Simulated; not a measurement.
CdTe:
```xyz
2
Lattice="0.0000 3.2449 3.2449 3.2449 0.0000 3.2449 3.2449 3.2449 0.0000" Properties=species:S:1:pos:R:3 pbc="T T T"
Cd     0.0000     0.0000     0.0000
Te     4.8673     4.8673     4.8673
```

Relaxed with PBEsol. Special points in fractions of this cell's reciprocal vectors: Γ (0.000, 0.000, 0.000); X (0.500, 0.000, 0.500); U (0.625, 0.250, 0.625); K (0.375, 0.375, 0.750); L (0.500, 0.500, 0.500); W (0.500, 0.250, 0.750).

Question: List the band energies nearest the valence-band maximum at these points for PBEsol in a plane-wave PAW code.

Answer: In eV from the valence-band maximum; about four levels below and three above (degenerate sets whole), none deeper than 8.9 eV; points with the same levels are listed once.

| k | below | above |
|---|---|---|
| Γ | -7.97 -7.97 0.00 0.00 0.00 | 0.65 4.57 4.57 4.57 |
| X | -7.50 -4.32 -1.87 -1.87 | 2.51 2.61 8.68 |
| U | -7.45 -4.22 -2.57 -1.55 | 2.82 4.45 7.25 |
| L | -7.63 -4.44 -0.78 -0.78 | 1.73 5.16 5.16 |
| W | -7.42 -4.20 -2.33 -2.21 | 4.21 4.59 5.48 |

Space group F-43m (zinc blende). The PBEsol relaxation kept the symmetry of its start. Scalar-relativistic: spin–orbit coupling is off unless named, which matters more the heavier the elements.

Potentials: the earlier of the program's two PAW sets. The files were generated under PBE; for other functionals the program regenerates the frozen cores, and for LDA and PBEsol the local potential too.
